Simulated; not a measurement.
Computed with an electronic-structure code (plane waves, PAW, 600 eV cutoff): PBE, scalar-relativistic, no spin polarisation, 8×8×8 k-mesh, Gaussian smearing of 0.05 eV. The datasets are the program's generated set soft_2.

The calculation on XI2, where X is one element, gave:

```
Space group                                           : Fm-3m (No. 225)
Conventional cell                                     : a = 8.020 Å, b = 8.020 Å, c = 8.020 Å, α = 90.00°, β = 90.00°, γ = 90.00°
Volume                                                : 42.99 Å³/atom
Band gap                                              : zero (metallic)
Density of states at the Fermi level                  : about 2 states/(eV·atom)
Bader charges                                         : X 1.65; I -0.82 e
f electrons (orthogonalised atomic orbitals)          : X 0.40
Formation energy from the elements (0 K, uncorrected) : -1.18 eV/atom
Bulk modulus (Birch–Murnaghan)                        : 29 GPa
Pressure derivative B0′                               : 4.8
```

Sites: X on 4a, I on 8c.

Task: Which element is X?
A. Ac
B. Fr
C. Pa
D. Th

Result: A. X is Ac, so the compound is AcI2.

This is a trial structure made by placing the elements on a prototype's sites, so it needn't be the stable form.

For elements this heavy, spin–orbit coupling would shift levels and gaps; it isn't included here. The cell is a metal with an odd number of electrons, and spin polarisation wasn't tried.

Timing: 8 of the runs behind this (PBE single point; inputs of 3 atoms) took 5.9 to 27 s of wall time each (median 6.9 s), on 2 threads (processor not recorded). The program was a development build.
